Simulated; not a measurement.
Consider the following.

Cu₃Se₂:
Space group P-42₁m (No. 113); a = 6.3874 Å, b = 6.3874 Å, c = 4.3761 Å, α = 90.00°, β = 90.00°, γ = 90.00°

```tsv
atom	site	symmetry	x	y	z
Cu	2a	-4..	0.0000	0.0000	0.0000
Cu	4e	..m	0.3543	0.1457	0.2391
Se	4e	..m	0.7300	0.2300	0.2653
```

This is the PBE-relaxed structure.

Question: All from DFT-PBE with PAW potentials, unless another level is named. Give the electronic character.

Answer: metallic (no gap).

Question: Next, the formation energy from the elements (no fitted shifts)?

Answer: -0.13 eV/atom.

Question: And the density of states at the Fermi level?

Answer: 1.3 states/eV per atom (mean over ±0.08 eV).

Space group P-42_1m. The first step of the workflow began from a Materials Project structure, measured or hypothetical; the Crystallography Open Database files this formula in space group No. 113, but the cells were not matched. Its standing as an ambient phase is unchecked. The PBE relaxation kept the symmetry of its start; its stability against distortions is not shown here. No spin polarisation was allowed. The references are the lowest solids computed at this level, not always the standard phases. Spin–orbit coupling is left out wherever it is not named.

Potentials: the later of the program's two PAW sets.
